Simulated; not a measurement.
Ir:
```xyz
1
Lattice="-1.5378 1.5378 1.5378 1.5378 -1.5378 1.5378 1.5378 1.5378 -1.5378" Properties=species:S:1:pos:R:3 pbc="T T T"
Ir     0.0000     0.0000     0.0000
```

Relaxed with PBEsol. Special points in fractions of this cell's reciprocal vectors: Γ (0.000, 0.000, 0.000); H (0.500, -0.500, 0.500); N (0.000, 0.000, 0.500); P (0.250, 0.250, 0.250).

Q: List the band energies nearest the Fermi level at these points for the unnamed program at the PBEsol with spin–orbit coupling level (PAW).

A: In eV from the Fermi level; about four levels below and three above (degenerate sets whole), none deeper than 8.9 eV; … stands for higher levels left out; points with the same levels are listed once.

| k | below | above |
|---|---|---|
| Γ | -0.53 -0.53 -0.53 -0.53 | 16.02 16.02 … |
| H | -7.21 -7.21 -7.21 -7.21 | 1.14 1.14 1.14 1.14 |
| N | -0.42 -0.42 -0.11 -0.11 | 2.26 2.26 7.92 7.92 |
| P | -4.87 -4.87 -4.87 -4.87 | 0.01 0.01 0.01 0.01 |

Space group Im-3m (bcc (W type)). The start of the workflow was typed in or built on a structure type; neither database checked (COD, Materials Project) lists it. It is not the phase usual at ambient conditions (space group No. 225). Symmetry was held in the PBEsol relaxation. At this level the phase is mechanically unstable. The run is not spin-polarised.

Potentials: the earlier of the program's two PAW sets. The files were generated under PBE; for other functionals the program regenerates the frozen cores, and for LDA and PBEsol the local potential too.
